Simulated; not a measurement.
**HfO2, first-principles data**

HfO2:
Space group Fm-3m (No. 225); a = b = c = 5.0018 Å, α = β = γ = 90.00°

```
atom  site  symmetry       x       y       z
----  ----  --------  ------  ------  ------
Hf      4a      m-3m  0.0000  0.0000  0.0000
O       8c      -43m  0.2500  0.2500  0.2500
```
(The calculation used a cell of 3 atoms; values per cell refer to that cell.)

Space group Fm-3m (No. 225), fluorite; conventional cell a = b = c = 5.0018 Å, α = β = γ = 90.00°.

Method: LDA (plane waves, PAW). Geometry: relaxed at this level of theory. Other levels are named where they apply.

Cell and energy:

Volume per atom: 10.43 Å³
Density: 11.17 g/cm³
Formation energy from the elements (no fitted shifts): -3607 meV/atom

Electronic structure:

- Band gap = 3.66 eV (direct)
- Valence-band maximum = at X
- Conduction-band minimum = at X (3 equivalent valleys)
- Electron effective mass = 0.68, 0.68, 1.1 mₑ (principal values)
- Hole effective mass = 0.28, 3.0, 3.0 mₑ (principal values)

Mechanics:

- Bulk modulus (Birch–Murnaghan fit): 282 GPa
- Pressure derivative B′: 4.2
- Elastic constants (relaxed ions, GPa): C11 = 606, C12 = 120, C44 = 75.0
- Mechanical stability: stable (all eigenvalues of C positive)
- Hill bulk and shear moduli: 282 and 123 GPa
- Young's modulus: 322 GPa
- Poisson's ratio: 0.31
- Debye temperature from the elastic constants: 506 K

Dielectric response:

- Electronic dielectric constant ε∞ (DFPT) = 5.40
- Static dielectric constant ε0 (ions relaxed, cell fixed) = 34.8
- Born charges (a third of the trace) = Hf +5.59, O -2.79 e

Phonons:

- Highest zone-centre frequency (without LO–TO term) = 596 cm^-1
- Zone-centre stability = no imaginary mode at Γ
- Dynamical stability on the path = unstable, down to 156i cm⁻¹

This is a known high-temperature phase of the composition, computed here at zero pressure and temperature. The LDA relaxation kept the symmetry of its start. No spin polarisation was allowed. The references are the lowest solids computed at this level, not always the standard phases (solids in place of the gases). Scalar-relativistic: spin–orbit coupling is off unless named, which matters more the heavier the elements.

Potentials: the earlier of the program's two PAW sets. The files were generated under PBE; for other functionals the program regenerates the frozen cores, and for LDA and PBEsol the local potential too.
